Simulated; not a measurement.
Data sheet: LuNi₄Sn (DFT)

LuNi$_{4}$Sn in space group F-43m (No. 216; Lu on 4a, Sn on 4c, Ni on 16e), a = 6.9272 Å, b = 6.9272 Å, c = 6.9272 Å, α = 90.00°, β = 90.00°, γ = 90.00°; the cell used has 6 atoms.

Space group F-43m (No. 216); conventional cell a = b = c = 6.9272 Å, α = β = γ = 90.00°.

Method: plane-wave PAW r²SCAN. The cell and atoms are relaxed at this level. Other levels are named where they apply.

### Cell and energy

```
Quantity                                                      Result
-----------------------------------------------------  -------------
Volume per atom                                             13.85 Å³
Density                                                  10.56 g/cm³
Formation energy from the elements (no fitted shifts)  -0.37 eV/atom
```

### Electronic structure

```
Item                                                                         Value
------------------------------------  --------------------------------------------
Electronic character                                             metallic (no gap)
Density of states at the Fermi level  0.58 states/eV per atom (mean over ±0.08 eV)
```

### Magnetism

```
Quantity                                          Result
--------------  ----------------------------------------
Magnetic order  non-magnetic (starting moments vanished)
```

### Mechanics

```
Item                                 Result
----------------------------------  -------
Bulk modulus (Birch–Murnaghan fit)  158 GPa
Pressure derivative B′                  4.7
```

### Charges

```
Property                                Value
-------------  ------------------------------
Bader charges  Lu +1.55, Sn +0.13, Ni -0.42 e
```

The workflow started from an entry of the Crystallography Open Database (COD). Whether it is the stable phase at ambient conditions was not checked. The cell was relaxed with r²SCAN under the symmetry of its start; its stability against distortions is not shown here. The workflow began spin-polarised and lost its moments. The references are the lowest solids computed at this level, not always the standard phases. Spin–orbit coupling is left out wherever it is not named.

Potentials: the later of the program's two PAW sets.
